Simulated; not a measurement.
**InP and its competing phases**

Computed with DFT PBE, scalar-relativistic, plane waves, PAW. All cells share a 420 eV cutoff and Γ-centred k meshes spaced at most about 0.3 Å⁻¹ (about 0.25 or finer for metals, 2π included). No spin polarisation.

Energies over the elements count from the elements' standard structures at the same level, with no fitted energy shifts. The references include black phosphorus.

All energies are static (0 K, no zero-point motion). The reference form of P is held partly by dispersion forces, which this level lacks.

The competitors are the elements and 2 reference phases of this chemical system (from databases or known types: InP, InP3), relaxed at the same level; other known phases may be missing.

The candidate was reached from: thin slice cut from a crystal along (101), changed on relaxing. The sheet is periodic along a and b; c holds vacuum.

```yaml
crystal:
  periodic: [true, true, false]
  lattice:
    - [3.71210, 0.00000, 0.00000]
    - [0.00000, 3.71040, 0.00000]
    - [0.00000, 0.00000, 23.80000]
  atoms:
    - { symbol: In, position: [0.50000, 0.37510, 0.29412] }
    - { symbol: P, position: [0.00000, 0.87510, 0.29412] }
```

Question: Where does it stand against these competitors?

Answer: Not the lowest form: another structure of the same formula lies lower. Its formation energy is 0.407 eV/atom. The lowest competing phase at this composition is this:

```tsv
phase	space group	source	share of atoms	ΔE_f (eV/atom)
InP	F-43m (No. 216)	Materials Project	1.0000	-0.245
```

The candidate lies 0.65 eV/atom above this phase. The rivals are bulk phases, so the margin includes the cost of making a free sheet.
